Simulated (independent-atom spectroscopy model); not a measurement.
## Electron backscattering and penetration of Cs₃SbSe₃

Material: Cs₃SbSe₃, density 4.063 g/cm³ (from a DFT-relaxed cell). Monte Carlo simulation with 6000 electron tracks, free-atom Dirac elastic cross sections and the Joy-Luo stopping power; no straggling, secondaries or channelling.

Input settings:

```yaml
task: "sem"
elements: ["Cs", "Sb", "Se"]
counts: [3, 1, 3]
density: 4.063   # g/cm^3
beam_energy: [7, 15, 50]   # keV
tilt: 60   # deg
```

Beam tilt 60° from the normal.

```
beam (keV)  backscatter coefficient  mean exit energy / beam energy  depth holding 99 % of tracks (nm)  median deposition depth (nm)  radius holding 90 % of exits (nm)
         7                     0.56                            0.79                                420                           100                                240
        15                     0.56                            0.81                               1400                           360                                760
        50                     0.58                            0.82                               9600                          2600                               5400
```

Run: 1.7 s of CPU time on 1 thread of Intel(R) Xeon(R) Processor @ 2.60GHz (shared host), peak memory 0.87 GiB.
